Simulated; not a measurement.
A run. Input:

Input:
```yaml
crystal:
  lattice:
    - [1.6534304694, 0.9546085266, 5.4361978665]
    - [-1.6534304694, 0.9546085266, 5.4361978665]
    - [0.0, -1.9092170531, 5.4361978665]
  atoms:
    - { symbol: B, position: [0.01392694, 0.01392694, 0.01392694] }
    - { symbol: N, position: [0.1091258142, 0.1091258142, 0.1091258142] }
    - { symbol: Ge, position: [0.4892587834, 0.4892587834, 0.4892587834] }
    - { symbol: Ge, position: [0.6377214623, 0.6377214623, 0.6377214623] }
kpoints:
  mp_grid: { grid: [14, 14, 14] }
basis: { xc_grid: 2 }
hamiltonian:
  xc: lda
  pseudopotentials: { paw: { folder: ./paw }, kind: paw }
scf:
  occupations: { method: gaussian, width: 0.05 }
relax:
  f_tol: 0.002
  max_steps: 60
  cell: { stress_tol: 0.015 }
output: { eigenvalues: true }
```

Output (shortened):

```
basis.fft_grid_basis auto: the FFT boxes are laid along the combinations [[1, 0, -1], [0, 1, -1], [0, 0, 1]] of the cell's own vectors, 3.307, 3.307 and 5.762 …
Pseudopotential: B, paw, valence charge 3
Pseudopotential: N, paw, valence charge 5
Pseudopotential: Ge, paw, valence charge 14
Functional definition: SPW92
Crystal: 4 atoms, lattice volume = 51.482 Å³
Basis set: ecut = 420 eV, 1033 PW (Γ), FFT grids on a1−a3, a2−a3, a3, exchange–correlation on 48×48×80 points (8 copies of the dense FFT grid, shifted against one another)
Bands: 22, of which v1, the nominal top of the filled ones, is band 18 counted from 1 (17 counted from 0)
Symmetry: 6 space group operations
Space group: R3m (ITA 160), of the structure as read, at distance tolerance 3.7e-5 Å
k-points: 288 of 2744 (time reversal used)
SCF iter   1: F=—  HF=-8957.174802 eV  |F-HF|=—  |Δ(HF+E_count)|=         —  Δρ=8.61e-2  dr2=9.37e0  ethr=3.10e-3  ⟨swp⟩=5.9  Hψ=28264  notcnv=0
preconditioner: auto → Kerker (q_TF=auto, 2.570 Å⁻¹)
SCF iter   2: F=—  HF=-8955.604604 eV  |F-HF|=—  |Δ(HF+E_count)|=    1.57e0  Δρ=5.20e-2  dr2=4.53e0  ethr=3.10e-3  ⟨swp⟩=2.2  Hψ=10654  notcnv=0
SCF iter   3: F=—  HF=-8954.331966 eV  |F-HF|=—  |Δ(HF+E_count)|=    1.27e0  Δρ=1.60e-2  dr2=2.22e-1  ethr=3.10e-3  ⟨swp⟩=3.5  Hψ=14862  notcnv=0
SCF iter   4: F=—  HF=-8954.294053 eV  |F-HF|=—  |Δ(HF+E_count)|=   3.79e-2  Δρ=6.06e-3  dr2=4.60e-2  ethr=6.18e-4  ⟨swp⟩=2.2  Hψ=14868  notcnv=0  defer=16
SCF iter   5: F=—  HF=-8954.268414 eV  |F-HF|=—  |Δ(HF+E_count)|=   2.56e-2  Δρ=2.86e-3  dr2=1.66e-2  ethr=1.28e-4  ⟨swp⟩=2.0  Hψ=12640  notcnv=0  defer=16
SCF iter   6: F=—  HF=-8954.264356 eV  |F-HF|=—  |Δ(HF+E_count)|=   4.06e-3  Δρ=1.39e-3  dr2=1.82e-3  ethr=4.60e-5  ⟨swp⟩=2.3  Hψ=9372  notcnv=0  defer=16
SCF iter   7: F=—  HF=-8954.263974 eV  |F-HF|=—  |Δ(HF+E_count)|=   3.82e-4  Δρ=3.97e-4  dr2=9.87e-5  ethr=5.06e-6  ⟨swp⟩=2.2  Hψ=8741  notcnv=0  defer=16
SCF iter   8: F=—  HF=-8954.263965 eV  |F-HF|=—  |Δ(HF+E_count)|=   8.67e-6  Δρ=1.87e-4  dr2=3.70e-5  ethr=2.74e-7  ⟨swp⟩=2.0  Hψ=11514  notcnv=0  defer=16
SCF iter  12: F=-8954.263952 eV  HF=-8954.263952 eV  |F-HF|=1.20e-8  |Δ(HF+E_count)|=   2.82e-8  Δρ=3.34e-6  dr2=1.85e-8  ethr=2.78e-10  ⟨swp⟩=4.3  Hψ=20157  notcnv=0
the search or the solves at the SCF's close seem to have found levels that the self-consistency loop had missed (the run counts 1) …
SCF 1 converged in 12 iterations: F = -8954.263952 eV  dr2 = 1.85e-8
relax step   1: F+E_penalty+E_count = -8954.26395213 eV  Δ(F+E_penalty+E_count) = +0.000e0 eV  max|allowed force component| = 2.596e-2 eV/Å  Δτ_max = 0.0000 Å  P = +0.007 GPa  Ω = 51.482 Å³  (12 SCF iters, dr2 threshold 1.00e-7 eV, accepted)
Crystal: 4 atoms, lattice volume = 51.484 Å³
iter 1 solved again at ethr=1.79e-8 eV; its pass at ethr=3.10e-3 eV (dr2=6.44e-6 eV) is discarded
SCF iter   1: F=—  HF=-8954.263993 eV  |F-HF|=—  |Δ(HF+E_count)|=         —  Δρ=1.27e-4  dr2=5.99e-6  ethr=1.79e-8  ⟨swp⟩=2.0  Hψ=33348  notcnv=0
preconditioner: auto → Kerker (q_TF=auto, 2.570 Å⁻¹)
SCF iter   2: F=—  HF=-8954.263992 eV  |F-HF|=—  |Δ(HF+E_count)|=   1.01e-6  Δρ=5.64e-5  dr2=9.49e-7  ethr=1.66e-8  ⟨swp⟩=2.0  Hψ=7782  notcnv=0
SCF iter   3: F=—  HF=-8954.263992 eV  |F-HF|=—  |Δ(HF+E_count)|=   1.53e-7  Δρ=2.11e-5  dr2=2.06e-7  ethr=2.64e-9  ⟨swp⟩=2.0  Hψ=8151  notcnv=0
SCF iter   4: F=-8954.263992 eV  HF=-8954.263992 eV  |F-HF|=8.75e-9  |Δ(HF+E_count)|=   3.74e-8  Δρ=4.78e-6  dr2=1.28e-8  ethr=1.17e-10  ⟨swp⟩=3.0  Hψ=23958  notcnv=0
SCF 2 converged in 4 iterations: F = -8954.263992 eV  dr2 = 1.28e-8
relax step   2: F+E_penalty+E_count = -8954.26399225 eV  Δ(F+E_penalty+E_count) = -4.012e-5 eV  max|allowed force component| = 1.029e-2 eV/Å  Δτ_max = 0.0009 Å  P = -0.012 GPa  Ω = 51.484 Å³  energy of the carried Pulay correction = -1.876e-6 eV  (4 SCF …
Crystal: 4 atoms, lattice volume = 51.478 Å³
iter 1 solved again at ethr=7.59e-9 eV; its pass at ethr=3.10e-3 eV (dr2=2.73e-6 eV) is discarded
SCF iter   1: F=—  HF=-8954.264006 eV  |F-HF|=—  |Δ(HF+E_count)|=         —  Δρ=8.98e-5  dr2=2.87e-6  ethr=7.59e-9  ⟨swp⟩=2.6  Hψ=32308  notcnv=0
preconditioner: auto → Kerker (q_TF=auto, 2.570 Å⁻¹)
SCF iter   2: F=—  HF=-8954.264006 eV  |F-HF|=—  |Δ(HF+E_count)|=   5.32e-7  Δρ=4.50e-5  dr2=1.02e-6  ethr=7.59e-9  ⟨swp⟩=1.9  Hψ=6988  notcnv=0
SCF iter   3: F=—  HF=-8954.264006 eV  |F-HF|=—  |Δ(HF+E_count)|=   2.20e-7  Δρ=1.73e-5  dr2=2.33e-7  ethr=2.84e-9  ⟨swp⟩=1.4  Hψ=6696  notcnv=0
SCF iter   4: F=—  HF=-8954.264006 eV  |F-HF|=—  |Δ(HF+E_count)|=   6.02e-8  Δρ=5.83e-6  dr2=2.58e-8  ethr=6.46e-10  ⟨swp⟩=2.0  Hψ=8376  notcnv=0
SCF iter   5: F=-8954.264006 eV  HF=-8954.264006 eV  |F-HF|=6.60e-9  |Δ(HF+E_count)|=   4.32e-9  Δρ=2.00e-6  dr2=3.86e-9  ethr=1.84e-11  ⟨swp⟩=4.1  Hψ=22801  notcnv=0
SCF 3 converged in 5 iterations: F = -8954.264006 eV  dr2 = 3.86e-9
relax step   3: F+E_penalty+E_count = -8954.26400553 eV  Δ(F+E_penalty+E_count) = -1.328e-5 eV  max|allowed force component| = 4.381e-3 eV/Å  Δτ_max = 0.0007 Å  P = +0.004 GPa  Ω = 51.478 Å³  energy of the carried Pulay correction = +6.574e-6 eV  (5 SCF …
Crystal: 4 atoms, lattice volume = 51.479 Å³
iter 1 solved again at ethr=1.80e-9 eV; its pass at ethr=3.10e-3 eV (dr2=6.48e-7 eV) is discarded
SCF iter   1: F=—  HF=-8954.264005 eV  |F-HF|=—  |Δ(HF+E_count)|=         —  Δρ=3.67e-5  dr2=7.17e-7  ethr=1.80e-9  ⟨swp⟩=2.3  Hψ=30986  notcnv=0
preconditioner: auto → Kerker (q_TF=auto, 2.570 Å⁻¹)
SCF iter   2: F=—  HF=-8954.264005 eV  |F-HF|=—  |Δ(HF+E_count)|=   1.53e-7  Δρ=1.71e-5  dr2=1.43e-7  ethr=1.80e-9  ⟨swp⟩=2.1  Hψ=7576  notcnv=0
SCF iter   3: F=—  HF=-8954.264005 eV  |F-HF|=—  |Δ(HF+E_count)|=   4.10e-8  Δρ=5.57e-6  dr2=2.06e-8  ethr=3.97e-10  ⟨swp⟩=2.1  Hψ=7900  notcnv=0
SCF iter   4: F=-8954.264005 eV  HF=-8954.264005 eV  |F-HF|=5.82e-10  |Δ(HF+E_count)|=   5.49e-9  Δρ=1.55e-6  dr2=1.03e-9  ethr=3.33e-12  ⟨swp⟩=3.1  Hψ=25243  notcnv=0
SCF 4 converged in 4 iterations: F = -8954.264005 eV  dr2 = 1.03e-9
relax step   4: F+E_penalty+E_count = -8954.26400457 eV  Δ(F+E_penalty+E_count) = +9.567e-7 eV  max|allowed force component| = 1.549e-3 eV/Å  Δτ_max = 0.0002 Å  P = -0.007 GPa  Ω = 51.479 Å³  energy of the carried Pulay correction = +4.832e-6 eV  (4 SCF …
Crystal: 4 atoms, lattice volume = 51.479 Å³
iter 1 solved again at ethr=9.61e-8 eV; its pass at ethr=3.10e-3 eV (dr2=3.46e-5 eV) is discarded
SCF iter   1: F=—  HF=-8954.264002 eV  |F-HF|=—  |Δ(HF+E_count)|=         —  Δρ=2.21e-6  dr2=1.21e-9  ethr=9.61e-8  ⟨swp⟩=2.8  Hψ=42140  notcnv=0
preconditioner: auto → Kerker (q_TF=auto, 2.570 Å⁻¹)
SCF iter   2: F=—  HF=-8954.264003 eV  |F-HF|=—  |Δ(HF+E_count)|=   3.52e-7  Δρ=1.25e-6  dr2=5.14e-10  ethr=3.37e-12  ⟨swp⟩=3.1  Hψ=14153  notcnv=0
SCF iter   3: F=—  HF=-8954.264003 eV  |F-HF|=—  |Δ(HF+E_count)|=  2.36e-11  Δρ=4.97e-7  dr2=1.48e-10  ethr=1.43e-12  ⟨swp⟩=2.0  Hψ=11215  notcnv=0
SCF iter   4: F=—  HF=-8954.264003 eV  |F-HF|=—  |Δ(HF+E_count)|=  5.64e-11  Δρ=1.94e-7  dr2=2.30e-11  ethr=1.00e-12  ⟨swp⟩=2.0  Hψ=7776  notcnv=0
SCF iter   5: F=-8954.264003 eV  HF=-8954.264003 eV  |F-HF|=0.00e0  |Δ(HF+E_count)|=  3.64e-12  Δρ=8.79e-8  dr2=3.48e-12  ethr=1.00e-12  ⟨swp⟩=4.2  Hψ=26175  notcnv=0
SCF 5 converged in 5 iterations: F = -8954.264003 eV  dr2 = 3.48e-12
relax step   5: F+E_penalty+E_count = -8954.26400263 eV  Δ(F+E_penalty+E_count) = +1.937e-6 eV  max|allowed force component| = 1.543e-3 eV/Å  Δτ_max = 0.0000 Å  P = -0.007 GPa  Ω = 51.479 Å³  stress off target by 1.06e-2 GPa  SCF on the basis re-selected at …
basis re-selected at this cell: Δ(F+E_penalty+E_count) = +1.937e-6 eV, ΔP = +0.000 GPa vs the last step
the relaxation is at rest under the 6 symmetry operations that the run kept from its start: a minimum is not shown …
SCF converged after 5 iterations
Stability not checked: this state was not tested for a lower state beside it, because too few of the mixer's solves of this state at the end of the SCF gave a …
Free energy (F): -8954.264003 eV
Harris-Foulkes:  -8954.264003 eV  (|F-HF|=0.00e0)
Internal energy: -8954.262986 eV  (E = F + TS)
E sigma→0 (E₀):  -8954.263494 eV
Entropy (-TS):   -0.001016 eV (-0.254 meV/atom)
Fermi energy:    10.947870 eV
--- Per-component energies (eV) ---
  E_band       = -232.593978
  E_kinetic    = 364.298821
  E_local      = -4268.197208  (includes V_loc(G=0)·N_el)
  E_nonlocal   = 488.410541
  E_hartree    = 2021.547249
  E_xc         = -234.616879
  E_vxc        = -245.108618  (∫ρ·V_xc dr)
  E_paw        = -4060.010292  (= ΣΔE_a)
  E_vpaw       = -615.092875  (= ΣTr[D̂ρ^β])
  E_aug_tail   = 0.000815  (compensation charges beyond the density's cutoff)
  E_ewald      = -3269.638565
  E_core_change = 3.942531  (= ΣΔE_core)
  E_smearing   = -0.001016  (= −TS)
  E_closure    = 0.000000  (closes the sum)
  Σ components = -8954.264003   (vs F -8954.264003, Δ=0.00e0)
  [band-id]    e_kinetic+e_local+e_nonlocal+2·e_hartree+e_vxc+e_vpaw+e_augmentation_tail = -232.594026   (vs E_band -232.593978, Δ=-4.73e-5)
--- Forces (eV/Å), atoms counted from 1 ---
  atom   1  B      0.00000000     0.00000000     0.00148576
  atom   2  N      0.00000000     0.00000000    -0.00154364
  atom   3  Ge     0.00000000     0.00000000    -0.00027577
  atom   4  Ge     0.00000000     0.00000000     0.00033247
  max |Σ_I F_I| component: 1.18e-6 eV/Å
--- Stress (GPa, compression-positive) ---
       -0.004951       0.000000       0.000000
        0.000000      -0.004951       0.000000
        0.000000       0.000000      -0.010564
  P = ⅓ Tr σ = -0.0068 GPa (-0.068 kbar)
--- Band table (eV; the first three rows and the last of 288) ---
  k-point 0: bands = ["-15.3308", "-15.3308", "-15.2845", "-15.2429", "-15.2429", "-13.4789", "-13.4180", "-13.4180", "-13.3412", "-13.3412", "-7.4866", "-0.9448", "0.4745", "6.2208", "6.2208", "8.4054", "8.9931", "12.0986", "12.0986", "14.9177", "14.9177", "15.5727"]
  k-point 1: bands = ["-15.3326", "-15.3286", "-15.2825", "-15.2442", "-15.2432", "-13.4774", "-13.4191", "-13.4181", "-13.3414", "-13.3390", "-7.4274", "-0.8895", "0.5375", "5.7998", "6.1500", "8.3121", "9.4093", "11.5766", "11.8678", "14.5042", "15.0641", "15.7041"]
  k-point 2: bands = ["-15.3373", "-15.3224", "-15.2770", "-15.2478", "-15.2439", "-13.4734", "-13.4221", "-13.4183", "-13.3421", "-13.3329", "-7.2542", "-0.7287", "0.7115", "4.9591", "5.9607", "8.0527", "9.9889", "10.6291", "11.3402", "13.8057", "15.4209", "15.6987"]
  k-point 287: bands = ["-15.3308", "-15.3308", "-15.2841", "-15.2431", "-15.2431", "-13.4776", "-13.4179", "-13.4179", "-13.3410", "-13.3410", "-7.4075", "-2.1681", "3.1292", "5.3501", "6.2451", "6.2451", "10.8406", "11.7299", "11.7299", "14.2474", "15.3005", "15.3005"]
--- Relaxed structure (4 steps of the walk, 4 accepted, 1 SCFs on fresh bases) ---
  F+E_penalty+E_count = -8954.26400263 eV   max|allowed force component| = 1.543e-3 eV/Å   (the final SCF, on the basis selected at the relaxed cell)
  cell:  # Å, volume = 51.4788 Å³
    - [1.6531449832285172, 0.9544437010931346, 5.437711987735176]
    - [-1.6531449832285172, 0.9544437010931346, 5.437711987735176]
    - [0.0, -1.9088874021362556, 5.437711987743954]
  atoms:
    - { symbol: B, position: [0.013994345245766352, 0.013994345245766352, 0.013994345245766352] }
    - { symbol: N, position: [0.10919905797303127, 0.10919905797303127, 0.10919905797303128] }
    - { symbol: Ge, position: [0.48919062390985835, 0.48919062390985835, 0.4891906239098584] }
    - { symbol: Ge, position: [0.6376489727713442, 0.6376489727713442, 0.6376489727713442] }
```

Cost: roughly 120 core-seconds on shared cores.

The start of the workflow was typed in or built on a structure type; neither database checked (COD, Materials Project) lists it. Its standing as an ambient phase is unchecked. Symmetry was held in the LDA relaxation; whether a distortion lowers the energy is not shown. Its formation energy is positive at this level, so the cell may be metastable or incomplete. Spin–orbit coupling is left out wherever it is not named.

Potentials: the earlier of the program's two PAW sets. The files were generated under PBE; for other functionals the program regenerates the frozen cores, and for LDA and PBEsol the local potential too.

The program is a plane-wave DFT code.
